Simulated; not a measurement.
Ta2Si:
Space group I4/mcm (No. 140); a = 6.1935 Å, b = 6.1935 Å, c = 5.0828 Å, α = 90.00°, β = 90.00°, γ = 90.00°

```tsv
atom	site	symmetry	x	y	z
Ta	8h	m.2m	0.1633	0.3367	0.0000
Si	4a	422	0.0000	0.0000	0.2500
```
(The calculation used a cell of 6 atoms; values per cell refer to that cell.)

Relaxed with PBE.

### Question
Which orbitals make up the states near the Fermi level in DFT-PBE with PAW potentials?

### Answer
Within 0.5 eV of the Fermi level: Ta 5d 86 %, outside the projected shells 6 %. Projections are on Löwdin-orthogonalised atomic valence shells; empty p or d shells of many metals are not among them.

### Question
Tabulate the density of states.

### Answer
States/eV per cell of 6 atoms, in 0.25 eV bins, energy from the Fermi level.

| E (eV) | total | Ta 5d | Si 3p | Ta 6s |
|---|---|---|---|---|
| -7.85 | 0.63 | 0.21 | 0.14 | 0.03 |
| -7.60 | 0.67 | 0.24 | 0.14 | 0.03 |
| -7.35 | 0.76 | 0.30 | 0.14 | 0.04 |
| -7.10 | 0.88 | 0.27 | 0.24 | 0.14 |
| -6.85 | 0.74 | 0.17 | 0.23 | 0.19 |
| -6.60 | 0.88 | 0.15 | 0.32 | 0.29 |
| -6.35 | 1.40 | 0.27 | 0.55 | 0.43 |
| -6.10 | 1.88 | 0.46 | 0.72 | 0.49 |
| -5.85 | 2.38 | 0.69 | 0.91 | 0.53 |
| -5.60 | 2.56 | 0.87 | 0.96 | 0.51 |
| -5.35 | 2.10 | 0.76 | 0.79 | 0.35 |
| -5.10 | 2.29 | 0.86 | 0.86 | 0.38 |
| -4.85 | 2.24 | 0.92 | 0.83 | 0.32 |
| -4.60 | 2.17 | 0.97 | 0.76 | 0.29 |
| -4.35 | 2.21 | 1.00 | 0.79 | 0.29 |
| -4.10 | 2.24 | 1.03 | 0.83 | 0.28 |
| -3.85 | 2.64 | 1.38 | 0.83 | 0.30 |
| -3.60 | 4.57 | 2.50 | 1.60 | 0.30 |
| -3.35 | 4.28 | 2.18 | 1.52 | 0.37 |
| -3.10 | 3.64 | 1.90 | 1.20 | 0.34 |
| -2.85 | 4.64 | 2.71 | 1.34 | 0.38 |
| -2.60 | 6.68 | 4.63 | 1.48 | 0.30 |
| -2.35 | 8.09 | 6.42 | 1.04 | 0.31 |
| -2.10 | 8.72 | 7.43 | 0.66 | 0.25 |
| -1.85 | 6.98 | 5.83 | 0.52 | 0.31 |
| -1.60 | 4.90 | 4.07 | 0.32 | 0.25 |
| -1.35 | 3.50 | 2.87 | 0.24 | 0.18 |
| -1.10 | 2.08 | 1.78 | 0.11 | 0.06 |
| -0.85 | 2.83 | 2.41 | 0.14 | 0.10 |
| -0.60 | 3.30 | 2.75 | 0.18 | 0.15 |
| -0.35 | 3.34 | 2.78 | 0.16 | 0.18 |
| -0.10 | 3.05 | 2.60 | 0.10 | 0.13 |
| 0.15 | 3.95 | 3.40 | 0.14 | 0.15 |
| 0.40 | 4.65 | 4.10 | 0.15 | 0.10 |
| 0.65 | 3.34 | 2.90 | 0.16 | 0.07 |
| 0.90 | 3.23 | 2.81 | 0.17 | 0.08 |
| 1.15 | 3.81 | 3.34 | 0.20 | 0.10 |
| 1.40 | 3.36 | 2.97 | 0.16 | 0.08 |
| 1.65 | 3.37 | 2.94 | 0.15 | 0.10 |
| 1.90 | 3.52 | 3.05 | 0.17 | 0.11 |
| 2.15 | 3.79 | 3.29 | 0.19 | 0.08 |
| 2.40 | 5.10 | 4.47 | 0.26 | 0.10 |
| 2.65 | 5.68 | 5.07 | 0.24 | 0.09 |
| 2.90 | 6.17 | 5.46 | 0.23 | 0.11 |
| 3.15 | 3.71 | 3.19 | 0.13 | 0.09 |
| 3.40 | 2.17 | 1.80 | 0.10 | 0.05 |
| 3.65 | 3.29 | 2.41 | 0.22 | 0.15 |
| 3.90 | 4.75 | 3.34 | 0.37 | 0.29 |
| 4.15 | 5.87 | 4.18 | 0.49 | 0.40 |

The first step of the workflow began from a Materials Project structure, measured or hypothetical; the Crystallography Open Database copy checked does not list it. Whether it is the stable phase at ambient conditions was not checked. The PBE relaxation kept the symmetry of its start; its stability against distortions is not shown here. No spin polarisation was allowed. Scalar-relativistic: spin–orbit coupling is off unless named, which matters more the heavier the elements.

Potentials: the earlier of the program's two PAW sets.
